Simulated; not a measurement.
TiO$_{2}$ (anatase), relaxed with r²SCAN (plane waves, PAW): a = 3.778 Å, b = 3.778 Å, c = 9.589 Å, α = 90.00°, β = 90.00°, γ = 90.00°.

```
Quantity        Value
--------------  -----
gap (eV)         2.53
ΔH_f (eV/atom)  -3.29
```

Q: The same phase is relaxed and computed with PBE in the same code. What are the cell and these values now?

A: a = b = 3.798 Å, c = 9.703 Å, α = β = γ = 90.00°.

- gap (eV): 2.13
- ΔH_f (eV/atom): -3.03

All cells were relaxed under the symmetry of their starts (and spin orders); stability against distortions was not tested throughout. Rows with no word on spin ran without spin polarisation.

Potentials: the earlier of the program's two PAW sets.

The program is a plane-wave DFT code.

Formation energies count from the lowest solids of the elements computed at the same level, not from gases.
